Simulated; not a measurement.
Pressure against volume in Sc3InB

The cell was reached from a generator's guess, though it ends in a space group that the part of the Crystallography Open Database at hand lists for this formula.

These are results of DFT PBE, scalar-relativistic, plane waves, PAW, not measurements. Settings of the last relaxation (5-atom cell): 420 eV, 8×8×8 k points, Gaussian smearing of 0.10 eV, no spin polarisation.

```cif
data_structure
_symmetry_space_group_name_H-M 'Pm-3m'
_symmetry_Int_Tables_number 221
_cell_length_a 4.6884
_cell_length_b 4.6884
_cell_length_c 4.6884
_cell_angle_alpha 90.000
_cell_angle_beta 90.000
_cell_angle_gamma 90.000
_cell_volume 103.06
loop_
_atom_site_label
_atom_site_type_symbol
_atom_site_symmetry_multiplicity
_atom_site_Wyckoff_symbol
_atom_site_fract_x
_atom_site_fract_y
_atom_site_fract_z
_atom_site_occupancy
Sc1 Sc 3 c 0.00000 0.50000 0.50000 1
In1 In 1 a 0.00000 0.00000 0.00000 1
B1 B 1 b 0.50000 0.50000 0.50000 1
```

The cell was set to several volumes, with shape and atoms relaxed at each where symmetry leaves them free. Pressure is positive in compression, and energies count from the lowest row. No row has a gap on its mesh.

```
row  V (Å³/atom)  P (GPa)  ΔE (meV/atom)
  1       18.138    12.62           88.5
  2       18.757        ?              ?
  3       19.375     5.45           20.0
  4       19.993     2.53            4.7
  5       20.612     0.00            0.0
  6       21.230    -2.19            4.4
  7       21.848    -4.07           16.7
  8       22.673    -6.19           43.4
```

**Question.** Find B = −V·ΔP/ΔV from rows 4 and 6 and from rows 1 and 3, and from the two its slope B′ and its value B0 at zero pressure.

**Answer.** Rows 4 and 6 give −(19.993 + 21.230)/2 × (-2.19 − (2.53))/(21.230 − 19.993) = 78.6 GPa at a mean pressure of 0.17 GPa. Rows 1 and 3 give −(18.138 + 19.375)/2 × (5.45 − (12.62))/(19.375 − 18.138) = 108.7 GPa at a mean pressure of 9.04 GPa. So B′ = (108.7 − 78.6)/(9.04 − (0.17)) = 3.39 and B0 = 78.6 − 3.39 × (0.17) = 78.0 GPa. A third-order Birch–Murnaghan fit to all the energies gives B0 = 78.3 GPa and B′ = 3.7.

**Question.** Estimate the pressure and energy of row 2.

**Answer.** From row 5, V0 = 20.612 × (1 + (0.00)/78.0) = 20.612 Å³/atom. Murnaghan's form P = (B0/B′)·[(V0/V)^B′ − 1] gives (78.0/3.39) × [(20.612/18.757)^3.39 − 1] = 8.67 GPa; the computed pressure is 8.80 GPa, so the estimate is off by -0.13 GPa. The work of compression from row 3, with the mean of the two pressures, gives ΔE = 20.0 + (8.67 + 5.45)/2 × (19.375 − 18.757)/160.2 × 1000 = 47.2 meV/atom (1 eV/Å³ = 160.2 GPa); the computed value is 47.3 meV/atom.

All volumes keep the k mesh of the relaxed cell. A later test with randomly moved atoms came back to the same energy, though modes that don't fit the test's cell weren't probed.

Wall-clock times, where recorded: PBE single point (7 runs, 5 atoms), 6.5 to 11 s each; PBE cell relaxation (2 runs, 5 to 10 atoms), 58 s to 2.4 min each. They ran on one thread of Intel Xeon at 2.5 GHz (Skylake/Cascade Lake). Launch command: `dft run input.yaml --threads 1 --pin off --max-ram 2560MiB --backend cpu --events-out ev --progress --plain --runs-dir out`. The times give a sense of scale, and aren't a controlled comparison. The hosts were shared with other jobs. The program was a development build.
